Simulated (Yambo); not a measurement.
```
CELL_PARAMETERS angstrom
      5.53007     0.00000     0.00000
      0.00000     5.53007     0.00000
      0.00000     0.00000     5.53007
ATOMIC_POSITIONS crystal
  Br 0.00000 0.50000 0.50000
  Br 0.50000 0.00000 0.50000
  Br 0.50000 0.50000 0.00000
  Cd 0.50000 0.50000 0.50000
  Cs 0.00000 0.00000 0.00000
```

Workflow: PBEsol (pw.x of Quantum ESPRESSO, ONCV potentials, no spin-orbit coupling), then G0W0 in Yambo (2×2×2 Γ-centred k mesh, bands 5 to 307 and a 8 Ry block in the screening, 307 bands in G with the Bruneval-Gonze terminator, plasmon pole fitted at 27.2 eV).

Q: Give the PBEsol and G0W0 gaps between the band edges found on this mesh, and say where the edges lie.

A: Edges: R → Γ. PBEsol: 0.68 eV; G0W0: 2.29 eV. Among the k points computed, the smallest G0W0 gap is 2.00 eV, M → Γ. Nearest settings tried, and what they do to the gap: 108 bands in G: -7 meV; 137 bands in W: +114 meV; 7 Ry block (389 vectors against 485): -22 meV. Not varied: mesh. So the settings aren't converged at that level. The k mesh is coarse. Spin-orbit splittings are left out. The cell is held in this high symmetry; tilts and polar distortions were not searched.

Geometry of the Materials Project entry, not relaxed at this level.
